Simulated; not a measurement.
Input file:

```yaml
crystal:
  lattice:
    - [-1.4969019436, 5.2947155247, 2.6862963271]
    - [1.4969019436, -5.2947155247, 2.6862963271]
    - [1.4969019436, 5.2947155247, -2.6862963271]
  atoms:
    - { symbol: Be, position: [0.6888303894, 0.6888303894, 0.0] }
    - { symbol: Mg, position: [0.1947901721, 0.6947901721, 0.5] }
    - { symbol: Mg, position: [0.7298337183, -0.0251437808, 0.754977499] }
    - { symbol: Mg, position: [0.2198787202, -0.0251437808, 0.245022501] }
basis:
  ecutwfc: 420
kpoints:
  mp_grid: { grid: [16, 16, 16] }
hamiltonian:
  xc: pbe
scf:
  occupations: { method: gaussian, width: 0.1 }
output:
  forces: true
  stress: true
  eigenvalues: true
  populations: true
```

It can be run as
```bash
dft run input.yaml --threads 1 --pin off --backend cpu --events-out ev --progress --plain --runs-dir out  # memory cap (--max-ram) not shown
```

The calculation used DFT PBE, scalar-relativistic, plane waves, PAW.

Abridged output:

```
Pseudopotentials: kind: paw
Pseudopotential: Be, paw, valence charge 2, recommended cutoff 420 eV (normal)
Pseudopotential: Mg, paw, valence charge 10, recommended cutoff 420 eV (normal)
Functional definition: PBE
Crystal: 4 atoms, lattice volume = 85.163 Å³
Basis set: ecut = 420 eV, 1653 PW (Γ), FFT grids on a1+a2, a2+a3, a3, exchange–correlation on 72×48×90 points (8 copies of the dense FFT grid, shifted against one another)
Bands: 20, of which v1, the nominal top of the filled ones, is band 16 counted from 1 (15 counted from 0)
Symmetry: 4 space group operations
Space group: Imm2 (ITA 44), of the structure as read, at distance tolerance 4.4e-5 Å
k-points: 621 of 4096 (time reversal used)
Initial density: superposition of atomic densities (neutral atoms: chi_scale 0, normalization atom), corrected by the library's trained network
Initial wavefunctions: pseudopotential atomic-orbital guess
Functional: x = pbe(κ = 0.804, μ = 0.21951497), c = pbe(β = 0.06672455)
SCF iter   1: F=—  HF=-5862.680141 eV  |F-HF|=—  |Δ(HF+E_count)|=         —  Δρ=1.66e-3  dr2=6.98e-3  ethr=1.77e-3  ⟨swp⟩=6.2  Hψ=55479  notcnv=0
SCF iter   2: F=—  HF=-5862.678857 eV  |F-HF|=—  |Δ(HF+E_count)|=   1.28e-3  Δρ=1.14e-3  dr2=3.32e-3  ethr=2.18e-5  ⟨swp⟩=1.0  Hψ=17419  notcnv=0
SCF iter   3: F=—  HF=-5862.678220 eV  |F-HF|=—  |Δ(HF+E_count)|=   6.37e-4  Δρ=2.33e-4  dr2=5.31e-5  ethr=1.04e-5  ⟨swp⟩=2.0  Hψ=14523  notcnv=0
SCF iter   4: F=—  HF=-5862.678194 eV  |F-HF|=—  |Δ(HF+E_count)|=   2.55e-5  Δρ=1.02e-4  dr2=1.42e-5  ethr=1.66e-7  ⟨swp⟩=2.7  Hψ=22380  notcnv=0
SCF iter   5: F=—  HF=-5862.678193 eV  |F-HF|=—  |Δ(HF+E_count)|=   1.70e-6  Δρ=2.84e-5  dr2=1.15e-6  ethr=4.43e-8  ⟨swp⟩=2.0  Hψ=14529  notcnv=0
SCF iter   6: F=-5862.678192 eV  HF=-5862.678192 eV  |F-HF|=5.90e-9  |Δ(HF+E_count)|=   3.29e-7  Δρ=3.02e-6  dr2=1.35e-8  ethr=3.13e-10  ⟨swp⟩=3.2  Hψ=50305  notcnv=0
SCF 1 converged in 6 iterations: F = -5862.678192 eV  dr2 = 1.35e-8
SCF converged after 6 iterations
Free energy (F): -5862.678192 eV
Harris-Foulkes:  -5862.678192 eV  (|F-HF|=5.90e-9)
Internal energy: -5862.670718 eV  (E = F + TS)
E sigma→0 (E₀):  -5862.674455 eV
Entropy (-TS):   -0.007475 eV (-1.869 meV/atom)
Fermi energy:    5.036401 eV
--- Per-component energies (eV) ---
  E_band       = -1086.486682
  E_kinetic    = 238.119512
  E_local      = -5179.572629  (includes V_loc(G=0)·N_el)
  E_nonlocal   = 291.360441
  E_hartree    = 1888.130187
  E_xc         = -101.962410
  E_vxc        = -126.794880  (∫ρ·V_xc dr)
  E_paw        = -936.784914  (= ΣΔE_a)
  E_vpaw       = -85.855970  (= ΣTr[D̂ρ^β])
  E_aug_tail   = -0.000010  (compensation charges beyond the density's cutoff)
  E_ewald      = -2061.960893
  E_smearing   = -0.007475  (= −TS)
--- Forces (eV/Å), atoms counted from 1 ---
  atom   1  Be     0.00000000     0.00000000    -0.03866944
  atom   2  Mg     0.00000000     0.00000000    -0.16326411
  atom   3  Mg     0.00000000    -0.09775167     0.10096697
  atom   4  Mg     0.00000000     0.09775167     0.10096697
--- Stress (GPa, compression-positive) ---
       -1.191864       0.000000       0.000000
        0.000000      -5.473965       0.000000
        0.000000       0.000000      -4.318390
  P = ⅓ Tr σ = -3.6614 GPa (-36.614 kbar)
--- Band table (eV; the first three rows and the last of 621) ---
  k-point 0: bands = ["-71.0071", "-70.9339", "-70.9307", "-37.7742", "-37.7494", "-37.7442", "-37.6989", "-37.6845", "-37.6818", "-37.6792", "-37.6709", "-37.6617", "-1.9841", "2.9596", "3.1576", "3.6783", "3.8083", "4.5801", "4.9297", "12.1442"]
  k-point 1: bands = ["-71.0070", "-70.9338", "-70.9306", "-37.7740", "-37.7507", "-37.7441", "-37.6985", "-37.6844", "-37.6817", "-37.6804", "-37.6723", "-37.6620", "-1.9153", "2.8071", "3.4275", "3.7216", "3.8479", "4.6757", "5.0165", "11.5462"]
  k-point 2: bands = ["-71.0068", "-70.9335", "-70.9305", "-37.7735", "-37.7543", "-37.7437", "-37.6972", "-37.6840", "-37.6838", "-37.6816", "-37.6762", "-37.6626", "-1.7091", "2.7047", "3.8306", "3.8595", "4.0224", "4.9514", "5.2694", "10.3236"]
  k-point 620: bands = ["-71.0071", "-70.9339", "-70.9307", "-37.7715", "-37.7495", "-37.7433", "-37.7002", "-37.6860", "-37.6827", "-37.6792", "-37.6710", "-37.6617", "-0.7241", "-0.6580", "2.8863", "2.9231", "7.1004", "7.8495", "8.2011", "8.3640"]
--- Löwdin populations: 4 sites ---
  site symbol q [e]
     0     Be      1.4593
     1     Mg      9.3966
     2     Mg      9.4176
     3     Mg      9.4176
  spilling = 0.072150 (of n_electrons = 32.000000)
```

The run converged.

Timing: the PBE single point behind this (4 atoms in its input) took 1.7 min (wall time) on one thread (processor not recorded). The program was a development build.
